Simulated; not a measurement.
Data:

Relaxed SnSe (rock salt):

```
CELL_PARAMETERS angstrom
      0.00000     6.06088     6.06088
      3.03044     3.03044     6.06088
      3.03044     3.03044     0.00000
ATOMIC_POSITIONS crystal
  Sn 0.00000 0.50000 0.50000
  Sn 0.50000 0.50000 0.50000
  Se 0.00000 0.00000 0.00000
  Se 0.50000 0.00000 0.00000
```

A phonon eigenvector at X = (0.5, 0.5, 0.0) is frozen into this cell: atom i moves by Q times the vector below, so Q is the largest atomic displacement, in Å. The cell is held. It is one choice among 2 degenerate patterns. (q is in reciprocal vectors of the primitive cell; the cell shown is doubled to hold the pattern.)

| atom | x | y | z |
|---|---|---|---|
| Sn1 | 0.000 | 1.000 | 0.000 |
| Sn2 | 0.000 | -1.000 | 0.000 |
| Se3 | 0.000 | 0.375 | 0.000 |
| Se4 | 0.000 | -0.375 | 0.000 |

The numbers are results of PBE (plane waves to 420 eV, PAW, scalar-relativistic), not measurements. k mesh 9×9×9 (Γ-centred), Fermi-Dirac smearing 0.05 eV. Energies are smeared free energies. With partly filled bands, energies and forces of such displacements shift with the k mesh and the smearing. At this level the bands of SnSe touch or barely overlap. SnSe was relaxed with its symmetry unable to fall. The relaxation of SnSe began in P3_121 and ended in this group. This is one of several known forms of SnSe; the measured ambient cells at hand have space group No. 62. The zero of ΔE is the undisplaced structure.

The scan covers Q from -0.180 to 0.180 Å in 13 points.

### Question
Which space group does the distorted structure have?

### Answer
Cmcm (No. 63), lowered from Fm-3m.

### Question
What is the energy change at Q = 0.180 Å?

### Answer
35.5 meV/cell.

### Question
What harmonic wavenumber does the curvature at Q = 0 give?

### Answer
30 cm⁻¹.

(A displaced cell: forces are minus the slopes of the energy, force constants its curvatures, and phonons follow from these.)
